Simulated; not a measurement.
Input:

Input:
```yaml
crystal:
  lattice:
    - [-2.795, 2.795, 2.795]
    - [2.795, -2.795, 2.795]
    - [2.795, 2.795, -2.795]
  atoms:
    - { symbol: Rb, position: [0.0, 0.0, 0.0] }
kpoints:
  mp_grid: { grid: [8, 8, 8] }
basis: { xc_grid: 2 }
hamiltonian:
  xc: pbe
  pseudopotentials: { kind: paw }
scf:
  occupations: { method: gaussian, width: 0.1 }
relax:
  f_tol: 0.02
  max_steps: 150
  cell: {}
output: { eigenvalues: true }
```

Output (shortened):

```
Pseudopotential: Rb, paw, valence charge 9
Functional definition: PBE
Crystal: 1 atoms, lattice volume = 87.338 Å³
Basis set: ecut = 420 eV, 1721 PW (Γ), exchange–correlation on 72×72×72 points (8 copies of the dense FFT grid, shifted against one another)
Bands: 9, of which v1, the nominal top of the filled ones, is band 5 counted from 1 (4 counted from 0)
Symmetry: 48 space group operations
Space group: Im-3m (ITA 229), of the structure as read, at distance tolerance 4.4e-5 Å
k-points: 29 of 512
SCF iter   1: F=—  HF=-3267.344375 eV  |F-HF|=—  |Δ(HF+E_count)|=         —  Δρ=1.30e-4  dr2=1.04e-5  ethr=1.77e-3  ⟨swp⟩=7.0  Hψ=2155  notcnv=0
preconditioner: auto → none
SCF iter   2: F=—  HF=-3267.345011 eV  |F-HF|=—  |Δ(HF+E_count)|=   6.36e-4  Δρ=7.61e-5  dr2=2.68e-6  ethr=1.15e-7  ⟨swp⟩=3.7  Hψ=802  notcnv=0
SCF iter   3: F=—  HF=-3267.345009 eV  |F-HF|=—  |Δ(HF+E_count)|=   1.63e-6  Δρ=3.56e-5  dr2=4.41e-7  ethr=2.97e-8  ⟨swp⟩=2.6  Hψ=384  notcnv=0
iter 4 did not close the SCF: its close was put off for the readings that it lacked (scf_convergence_deferred on its scf_iter line)
SCF iter   4: F=-3267.345009 eV  HF=-3267.345009 eV  |F-HF|=9.20e-9  |Δ(HF+E_count)|=   5.50e-8  Δρ=4.16e-6  dr2=1.14e-8  ethr=4.90e-9  ⟨swp⟩=2.0  Hψ=355  notcnv=0
iter 5 did not close the SCF: its close was put off for the readings that it lacked (scf_convergence_deferred on its scf_iter line)
SCF iter   5: F=-3267.345009 eV  HF=-3267.345009 eV  |F-HF|=4.09e-10  |Δ(HF+E_count)|=   1.20e-8  Δρ=1.29e-6  dr2=1.15e-9  ethr=1.27e-10  ⟨swp⟩=2.2  Hψ=381  notcnv=0
SCF iter   6: F=-3267.345009 eV  HF=-3267.345009 eV  |F-HF|=2.09e-11  |Δ(HF+E_count)|=  5.12e-10  Δρ=2.95e-7  dr2=7.50e-11  ethr=1.28e-11  ⟨swp⟩=3.4  Hψ=1042  notcnv=0
SCF 1 converged in 6 iterations: F = -3267.345009 eV  dr2 = 7.50e-11
relax step   1: F+E_penalty+E_count = -3267.34500911 eV  Δ(F+E_penalty+E_count) = +0.000e0 eV  max|allowed force component| = 0.000e0 eV/Å  Δτ_max = 0.0000 Å  P = +0.138 GPa  Ω = 87.338 Å³  (6 SCF iters, dr2 threshold 1.00e-7 eV, accepted)
Crystal: 1 atoms, lattice volume = 87.723 Å³
iter 1 solved again at ethr=1.48e-8 eV; its pass at ethr=3.10e-3 eV (dr2=1.33e-6 eV) is discarded
SCF iter   1: F=—  HF=-3267.345323 eV  |F-HF|=—  |Δ(HF+E_count)|=         —  Δρ=1.25e-5  dr2=3.37e-7  ethr=1.48e-8  ⟨swp⟩=3.3  Hψ=2505  notcnv=0
preconditioner: auto → none
SCF iter   2: F=-3267.345323 eV  HF=-3267.345323 eV  |F-HF|=2.11e-8  |Δ(HF+E_count)|=   7.61e-8  Δρ=4.72e-6  dr2=3.38e-8  ethr=5.29e-10  ⟨swp⟩=4.1  Hψ=1449  notcnv=0
SCF 2 converged in 2 iterations: F = -3267.345323 eV  dr2 = 3.38e-8
relax step   2: F+E_penalty+E_count = -3267.34532273 eV  Δ(F+E_penalty+E_count) = -3.136e-4 eV  max|allowed force component| = 0.000e0 eV/Å  Δτ_max = 0.0000 Å  P = +0.124 GPa  Ω = 87.723 Å³  energy of the carried Pulay correction = -2.593e-7 eV  (2 SCF iters, …
Crystal: 1 atoms, lattice volume = 91.185 Å³
Basis set: ecut = 420 eV, 1745 PW (Γ), exchange–correlation on 72×72×72 points (8 copies of the dense FFT grid, shifted against one another)
iter 1 solved again at ethr=2.26e-7 eV; its pass at ethr=3.10e-3 eV (dr2=2.03e-5 eV) is discarded
SCF iter   1: F=—  HF=-3267.346695 eV  |F-HF|=—  |Δ(HF+E_count)|=         —  Δρ=1.06e-4  dr2=2.59e-5  ethr=2.26e-7  ⟨swp⟩=3.1  Hψ=2730  notcnv=0
preconditioner: auto → none
SCF iter   2: F=—  HF=-3267.346692 eV  |F-HF|=—  |Δ(HF+E_count)|=   2.58e-6  Δρ=4.21e-5  dr2=2.83e-6  ethr=2.26e-7  ⟨swp⟩=2.5  Hψ=386  notcnv=0
SCF iter   3: F=—  HF=-3267.346694 eV  |F-HF|=—  |Δ(HF+E_count)|=   1.86e-6  Δρ=1.34e-5  dr2=1.99e-7  ethr=3.14e-8  ⟨swp⟩=1.9  Hψ=354  notcnv=0
SCF iter   4: F=-3267.346694 eV  HF=-3267.346694 eV  |F-HF|=6.76e-10  |Δ(HF+E_count)|=   2.34e-7  Δρ=9.68e-7  dr2=6.37e-10  ethr=4.25e-10  ⟨swp⟩=6.1  Hψ=1421  notcnv=0
SCF 3 converged in 4 iterations: F = -3267.346694 eV  dr2 = 6.37e-10
relax step   3: F+E_penalty+E_count = -3267.34669410 eV  Δ(F+E_penalty+E_count) = -1.371e-3 eV  max|allowed force component| = 0.000e0 eV/Å  Δτ_max = 0.0000 Å  P = +0.007 GPa  Ω = 91.185 Å³  energy of the carried Pulay correction = -2.545e-6 eV  (4 SCF iters, …
Crystal: 1 atoms, lattice volume = 91.185 Å³
iter 1 solved again at ethr=7.32e-8 eV; its pass at ethr=3.10e-3 eV (dr2=6.59e-6 eV) is discarded
SCF iter   1: F=—  HF=-3267.346694 eV  |F-HF|=—  |Δ(HF+E_count)|=         —  Δρ=3.85e-6  dr2=1.65e-9  ethr=7.32e-8  ⟨swp⟩=4.4  Hψ=3155  notcnv=0
preconditioner: auto → none
SCF iter   2: F=—  HF=-3267.346697 eV  |F-HF|=—  |Δ(HF+E_count)|=   3.44e-6  Δρ=1.93e-6  dr2=4.11e-10  ethr=1.83e-11  ⟨swp⟩=2.6  Hψ=428  notcnv=0
SCF iter   3: F=-3267.346697 eV  HF=-3267.346697 eV  |F-HF|=1.82e-12  |Δ(HF+E_count)|=   1.60e-8  Δρ=2.92e-8  dr2=4.34e-13  ethr=1.00e-12  ⟨swp⟩=6.3  Hψ=1600  notcnv=0
SCF 4 converged in 3 iterations: F = -3267.346697 eV  dr2 = 4.34e-13
relax step   4: F+E_penalty+E_count = -3267.34669731 eV  Δ(F+E_penalty+E_count) = -3.205e-6 eV  max|allowed force component| = 0.000e0 eV/Å  Δτ_max = 0.0000 Å  P = +0.007 GPa  Ω = 91.185 Å³  stress off target by 7.03e-3 GPa  SCF on the basis re-selected at …
basis re-selected at this cell: Δ(F+E_penalty+E_count) = -3.205e-6 eV, ΔP = +0.000 GPa vs the last step
SCF converged after 3 iterations
Stability not checked: this state was not tested for a lower state beside it, because too few of the mixer's solves of this state at the end of the SCF gave a …
Free energy (F): -3267.346697 eV
Harris-Foulkes:  -3267.346697 eV  (|F-HF|=1.82e-12)
Internal energy: -3267.339244 eV  (E = F + TS)
E sigma→0 (E₀):  -3267.342971 eV
Entropy (-TS):   -0.007453 eV (-7.453 meV/atom)
Fermi energy:    1.959601 eV
--- Per-component energies (eV) ---
  E_band       = -119.018093
  E_kinetic    = 190.753169
  E_local      = -709.072279  (includes V_loc(G=0)·N_el)
  E_nonlocal   = 173.578418
  E_hartree    = 198.923271
  E_xc         = -129.249952
  E_vxc        = -135.150773  (∫ρ·V_xc dr)
  E_paw        = -2618.019137  (= ΣΔE_a)
  E_vpaw       = -36.973181  (= ΣTr[D̂ρ^β])
  E_aug_tail   = -0.000001  (compensation charges beyond the density's cutoff)
  E_ewald      = -374.252734
  E_smearing   = -0.007453  (= −TS)
  E_closure    = 0.000000  (closes the sum)
  Σ components = -3267.346697   (vs F -3267.346697, Δ=0.00e0)
  [band-id]    e_kinetic+e_local+e_nonlocal+2·e_hartree+e_vxc+e_vpaw+e_augmentation_tail = -119.018104   (vs E_band -119.018093, Δ=-1.18e-5)
--- Forces (eV/Å), atoms counted from 1 ---
  atom   1  Rb     0.00000000     0.00000000     0.00000000
  max |Σ_I F_I| component: 0.0 eV/Å
--- Stress (GPa, compression-positive) ---
        0.007029       0.000000       0.000000
        0.000000       0.007029       0.000000
        0.000000       0.000000       0.007029
  P = ⅓ Tr σ = 0.0070 GPa (0.070 kbar)
--- Band table (eV; the first three rows and the last of 29) ---
  k-point 0: bands = ["-26.9679", "-11.0105", "-11.0105", "-11.0105", "-0.0348", "5.6102", "5.6102", "5.6102", "6.5422"]
  k-point 1: bands = ["-26.9672", "-11.0247", "-11.0151", "-11.0105", "0.1484", "5.2899", "5.3708", "5.7785", "6.2877"]
  k-point 2: bands = ["-26.9658", "-11.0585", "-11.0264", "-11.0104", "0.6721", "4.3960", "4.9465", "6.2712", "6.3634"]
  k-point 28: bands = ["-26.9604", "-11.0786", "-11.0786", "-11.0786", "3.1937", "3.1937", "5.1767", "5.1767", "5.1767"]
--- Relaxed structure (3 steps of the walk, 3 accepted, 1 SCFs on fresh bases) ---
  F+E_penalty+E_count = -3267.34669731 eV   max|allowed force component| = 0.000e0 eV/Å   (the final SCF, on the basis selected at the relaxed cell)
  cell:  # Å, volume = 91.1854 Å³
    - [-2.835448482159702, 2.835448482159702, 2.835448482159702]
    - [2.835448482159702, -2.835448482159702, 2.835448482159702]
    - [2.835448482159702, 2.835448482159702, -2.835448482159702]
  atoms:
    - { symbol: Rb, position: [0.0, 0.0, 0.0] }
```

Cost: about 8 core-seconds (a rough figure) on shared cores.

The cell was relaxed with PBE under the symmetry of its start. Scalar-relativistic: spin–orbit coupling is off unless named, which matters more the heavier the elements.

Potentials: the later of the program's two PAW sets.

The program is a plane-wave DFT code.
